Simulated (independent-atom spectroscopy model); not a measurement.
X-ray fluorescence of EuTiO₃

Material: EuTiO₃, density 6.913 g/cm³ (from a cell in the Crystallography Open Database). Simulated primary fluorescence of a thick homogeneous sample (Sherman equation, xraylib cascade cross sections); no secondary enhancement or detector response. Only a fixed set of main lines is modelled (Kα, Kβ; from Sc Lℓ, Lη, Lα, Lβ1-4,6,15, Lγ1-3; from Gd Mα and Mβ, which are rough), and Siegbahn partners within 80 eV are merged at their weighted mean. Lines under 1 keV or 0.3 % are left out.

Conditions: 17.479 keV photons, incidence 30°, take-off 60° from the surface.

```
energy (keV)  assignment  relative intensity  depth (μm)
       4.509    Ti Kα1,2                33.8         3.2
       4.932    Ti Kβ1,3                 5.3         3.9
       5.177       Eu Lℓ                 3.2         3.1
       5.817       Eu Lη                 1.6         3.9
       5.843    Eu Lα1,2               100.0         4.0
       6.438      Eu Lβ4                13.1         4.8
       6.457      Eu Lβ1                74.4         4.9
       6.571      Eu Lβ3                19.6         5.0
       6.617      Eu Lβ6                 1.2         5.1
       6.844   Eu Lβ2,15                22.7         5.4
       7.484      Eu Lγ1                 9.9         3.8
       7.784    Eu Lγ2,3                 5.3         3.3
```

The depth is the 1/e sampling depth of each line in this geometry.

Problem. How do the shares of the listed intensity compare with the atomic fractions?

Solution. Eu: 86.5 % of the intensity, 20.0 % of the atoms; Ti: 13.5 % of the intensity, 20.0 % of the atoms. Excitation, fluorescence yield and absorption in the matrix differ from line to line. No peak is listed for O (not excited, outside the range or under the cut).
